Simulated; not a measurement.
According to the unnamed program at the PBEsol level (PAW), TaAlB in the orthorhombic phase (Cmcm; Al on 4c, B on 4c, Ta on 4c) relaxes to a = 3.305 Å, b = 14.551 Å, c = 3.085 Å. Against the elements it lies at -0.54 eV/atom, with no fitted shifts.

Electronic character: metallic (no gap).

The bulk modulus is 1980 kbar.

The start of the workflow was typed in or built on a structure type; neither database checked (COD, Materials Project) lists it. Its standing as an ambient phase is unchecked. The cell was relaxed with PBEsol under the symmetry of its start; its stability against distortions is not shown here. No spin polarisation was allowed. The references are the lowest solids computed at this level, not always the standard phases. Scalar-relativistic: spin–orbit coupling is off unless named, which matters more the heavier the elements.

Potentials: the earlier of the program's two PAW sets. The files were generated under PBE; for other functionals the program regenerates the frozen cores, and for LDA and PBEsol the local potential too.
